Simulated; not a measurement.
The relaxed structure here is a generated cell of TiC: the first start was made by placing the elements on the sites of a structure type, and the end was not matched to a known phase here, so it may be hypothetical. Known forms of TiC include space group No. 225.

The end point of a relaxation of TiC. Level of theory: r2SCAN (plane waves to 500 eV, PAW, scalar-relativistic).

```cif
data_C2Ti2
_chemical_formula_sum 'C2 Ti2'
_space_group_name_H-M_alt 'P 1'
_space_group_IT_number 1
_cell_length_a 3.14537
_cell_length_b 3.14537
_cell_length_c 4.72437
_cell_angle_alpha 90.000
_cell_angle_beta 90.000
_cell_angle_gamma 120.000
loop_
_space_group_symop_operation_xyz
  'x, y, z'
loop_
_atom_site_label
_atom_site_type_symbol
_atom_site_fract_x
_atom_site_fract_y
_atom_site_fract_z
_atom_site_occupancy
C1 C 0.00000 0.00000 0.50000 1
C2 C 0.00000 0.00000 0.00000 1
Ti1 Ti 0.66667 0.33333 0.75000 1
Ti2 Ti 0.33333 0.66667 0.25000 1
```

Q: Find the space group and the Wyckoff positions (tolerance 0.01 Å).

A: Space group P6₃/mmc (No. 194); a = b = 3.145 Å, c = 4.724 Å, α = β = 90.00°, γ = 120.00°

| atom | site | symmetry | x | y | z |
|---|---|---|---|---|---|
| C | 2a | -3m. | 0.0000 | 0.0000 | 0.0000 |
| Ti | 2c | -6m2 | 0.3333 | 0.6667 | 0.2500 |

This is the NiAs type.

Q: Give the shortest distances between elements (the closest pairs, up to four, under 3.6 Å).

A: C–Ti 2.17 Å; C–C 2.36 Å; Ti–Ti 2.98 Å.

Volume per atom: 10.12 Å³
Band gap: no gap (metallic)
Density of states at the Fermi level: about 0.14 states/eV/atom (0.05 eV Fermi–Dirac broadening, 17×17×10 k-mesh)

No spin polarisation in the result.

It was reached from a disturbed copy of a P4/mmm (No. 123) cell, against which it lies -1.07 eV/atom.
